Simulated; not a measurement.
LiIn in space group Fd-3m (No. 227; In on 8a, Li on 8b), a = 6.903 Å, b = 6.903 Å, c = 6.903 Å, α = 90.00°, β = 90.00°, γ = 90.00°; the cell used has 4 atoms.

Relaxed with the unnamed program at the PBE level (PAW). Indices refer to the conventional cell of Fd-3m, a = b = c = 6.9029 Å, α = β = γ = 90.00°.

Task: Simulate the powder diffraction pattern (Co Kα, λ = 1.79026 Å; lines above 1 %) up to 2θ = 90°.

Result: Simulated powder pattern, Co Kα, λ = 1.79026 Å (kinematic, ideal powder, no thermal factors, no anomalous dispersion; the 30 strongest lines at most, above 1 %, up to 2θ = 90°):

| 2θ (°) | d (Å) | I/Imax (%) | hkl |
|---|---|---|---|
| 25.96 | 3.985 | 100 | (111) |
| 43.03 | 2.441 | 96 | (220) |
| 50.95 | 2.081 | 49 | (311) |
| 62.49 | 1.726 | 16 | (400) |
| 68.84 | 1.584 | 20 | (331) |
| 78.88 | 1.409 | 33 | (422) |
| 84.72 | 1.328 | 16 | (511)+(333) |

The workflow started from an entry of the Crystallography Open Database (COD). Its standing as an ambient phase is unchecked. The cell was relaxed with PBE under the symmetry of its start; whether a distortion lowers the energy is not shown.

Potentials: the later of the program's two PAW sets.
